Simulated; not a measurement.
# Notes on LiCN

```yaml
crystal:
  lattice:
    - [6.52381, 0.00000, 0.00000]
    - [0.00000, 8.73510, 0.00000]
    - [0.00000, 0.00000, 3.73218]
  atoms:
    - { symbol: Li, position: [0.47100, 0.37400, 0.25000] }
    - { symbol: Li, position: [0.52900, 0.62600, 0.75000] }
    - { symbol: Li, position: [0.97100, 0.12600, 0.75000] }
    - { symbol: Li, position: [0.02900, 0.87400, 0.25000] }
    - { symbol: C, position: [0.26100, 0.19000, 0.25000] }
    - { symbol: C, position: [0.73900, 0.81000, 0.75000] }
    - { symbol: C, position: [0.76100, 0.31000, 0.75000] }
    - { symbol: C, position: [0.23900, 0.69000, 0.25000] }
    - { symbol: N, position: [0.14200, 0.09400, 0.25000] }
    - { symbol: N, position: [0.85800, 0.90600, 0.75000] }
    - { symbol: N, position: [0.64200, 0.40600, 0.75000] }
    - { symbol: N, position: [0.35800, 0.59400, 0.25000] }
```

The numbers come from plane-wave PAW DFT: PBE, no spin polarisation, 420 eV, 4×3×7 Γ-centred k points, fermi-dirac occupations (width 0.1 eV). Nothing was relaxed.

Stress: The pressure is 4.4 GPa (compression positive), so with the atoms held at these fractions the cell would first expand; the forces are large, so a full relaxation may end otherwise. The principal stresses 0.0, 6.2, 7.0 GPa differ, so its shape would change too.
Forces: The largest is on C5 (and as large on other atoms): 3.79 eV/Å, components (2.54, 2.81, 0.00). It makes 179° with the line to a nearest neighbour, N9 at 1.14 Å, pointing away from it.
Band edges: Within 0.7 eV of the edges, the states project mainly on C p (42 %), C s (27 %) and N p (19 %) below the gap and on C p (53 %) and N p (29 %) above it.
Formation energy: -0.24 eV an atom against the elements' usual phases (free molecules for gases, crystals otherwise, with no correction for O₂ or N₂), so it is bound against them; other compounds may still compete. Relaxing would lower it.
Electronic structure: The gap is 5.74 eV, direct at the points sampled. A semilocal functional usually gives too small a gap.

Origin: a database entry at a rescaled volume. 

The run behind this (12 atoms in its input) took 2.4 min on one thread (processor not recorded). The program was a development build.
